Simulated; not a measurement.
Relaxed AlGaAs$_{2}$ (space group R3m):

```xyz
4
Lattice="2.0040 1.1570 6.5446 -2.0040 1.1570 6.5446 0.0000 -2.3140 6.5446" Properties=species:S:1:pos:R:3 pbc="T T T"
Al     0.0000     0.0000    19.6291
Ga     0.0000     0.0000     9.8200
As     0.0000     0.0000     2.4539
As     0.0000     0.0000    12.2732
```

In this cell atom 3 (As, nearest neighbour Ga at 2.455 Å; its periodic images, 4.0 Å or more away, move with it) is moved by s along Cartesian x, unit vector (1.000, 0.000, 0.000); all other atoms and the cell stay fixed.

Method: PBEsol (plane waves to 420 eV, PAW, scalar-relativistic). k mesh 8×8×8 (Γ-centred), Fermi-Dirac smearing 0.05 eV. Energies are smeared free energies. AlGaAs2 was relaxed with its symmetry unable to fall. This structure of AlGaAs2 comes from the Materials Project and wasn't matched to a measured cell, so whether it has been observed is unchecked. ΔE is measured from the undisplaced structure.

```csv
s (Å),ΔE (meV/cell)
-0.490,1146
-0.392,719
-0.294,withheld
-0.196,175
-0.098,44
0.000,0
0.098,44
0.196,175
0.294,withheld
0.392,719
0.490,1146
```

### Question
Fit an even polynomial form (powers 2, 4) to the given rows and predict ΔE at s = 0.294.

### Answer
Least squares on the 9 given rows: ΔE = (4514)·s² + (1078)·s⁴, in meV/cell with s in Å; root-mean-square residual 0.3 meV/cell. At 0.294 the fit gives 398 meV/cell; the calculation gives 399 meV/cell, so the interpolation is off by -1 (-0.3 %). The quadratic term alone would give 390 meV/cell.

(A displaced cell: forces are minus the slopes of the energy, force constants its curvatures, and phonons follow from these.)
